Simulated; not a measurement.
K2O:
```cif
data_K2O
_chemical_formula_sum 'K2 O1'
_space_group_name_H-M_alt 'P 1'
_space_group_IT_number 1
_cell_length_a 4.58070
_cell_length_b 4.58070
_cell_length_c 4.58070
_cell_angle_alpha 60.000
_cell_angle_beta 60.000
_cell_angle_gamma 60.000
loop_
_space_group_symop_operation_xyz
  'x, y, z'
loop_
_atom_site_label
_atom_site_type_symbol
_atom_site_fract_x
_atom_site_fract_y
_atom_site_fract_z
_atom_site_occupancy
K1 K 0.25000 0.25000 0.25000 1
K2 K 0.75000 0.75000 0.75000 1
O1 O 0.00000 0.00000 0.00000 1
```

Relaxed with PBE.

Q: Decompose the optical modes at the zone centre into irreducible representations, and say which are infrared and Raman allowed.

A: Point group m-3m: Γ_opt = T1u + T2g. Infrared: T1u. Raman: T2g.

Q: Assign frequencies (DFPT, PBE (plane waves, PAW); without the LO–TO term).

A: T2g 149, T1u 186 cm⁻¹.

Space group Fm-3m (anti-fluorite). Symmetry was held in the PBE relaxation; phonons on a q-mesh show no instability.

Potentials: the later of the program's two PAW sets.
